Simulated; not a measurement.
Crystals of one structure type (wurtzite) and one family of elements, relaxed and computed with LDA in a plane-wave PAW code.

```tsv
crystal	V (Å³/atom)	K_Hill (GPa)
BN	5.75	401
AlN	10.21	211
GaN	11.05	202
BP	11.32	176
BAs	13.23	?
GaAs	21.97	74.3
```

### Question
Fit a straight line to ln K against ln V and predict the withheld value.

### Answer
Least squares on the 5 shown rows: ln K = -1.26 × ln V + (8.248), with a scatter of 5.4 %. For BAs this gives 148. The run itself gave 147, a miss of 0.7 % of that.

Not the usual ambient phase: BN, wurtzite; BP, wurtzite; BAs, wurtzite; GaAs, wurtzite. All cells were relaxed under the symmetry of their starts (and spin orders); stability against distortions was not tested throughout. Spin–orbit coupling is left out wherever it is not named.

Potentials: the earlier of the program's two PAW sets. The files were generated under PBE; for other functionals the program regenerates the frozen cores, and for LDA and PBEsol the local potential too.
